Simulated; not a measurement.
The end point of a relaxation of As. Calculation: PBE (plane waves to 420 eV, PAW, scalar-relativistic).

```xyz
2
Lattice="3.2999 -1.9031 0.0000 3.2999 1.9031 0.0000 -2.2006 0.0000 3.6195" Properties=species:S:1:pos:R:3 pbc="T T T"
As     1.0996     0.0000     0.6450
As     3.2996     0.0000     2.9745
```

Task: Find the space group and the Wyckoff positions (tolerance 0.01 Å).

Result: Space group R-3m, hexagonal axes (No. 166); a = 3.809 Å, b = 3.809 Å, c = 10.858 Å, α = 90.00°, β = 90.00°, γ = 120.00°

```json
[
 {"atom": "As", "site": "6c", "symmetry": "3m", "x": "0.0000", "y": "0.0000", "z": "0.2260"}
]
```

This is the AFLOW prototype A_hR2_166_c (A7, as in As).

Task: Give the shortest distances between elements (the closest pairs, up to four, under 3.6 Å).

Result: As–As 2.55 Å.

```json
{
  "volume_per_atom": "22.73 Å³",
  "band_gap": "zero (metallic)",
  "Density of states at the Fermi level": "about 0.093 states/eV/atom (0.05 eV Fermi–Dirac broadening, 15×15×13 k-mesh)"
}
```

No spin polarisation in the result.

It was reached from a disturbed copy of a Fd-3m (No. 227) cell (diamond type), against which it lies -0.31 eV/atom.
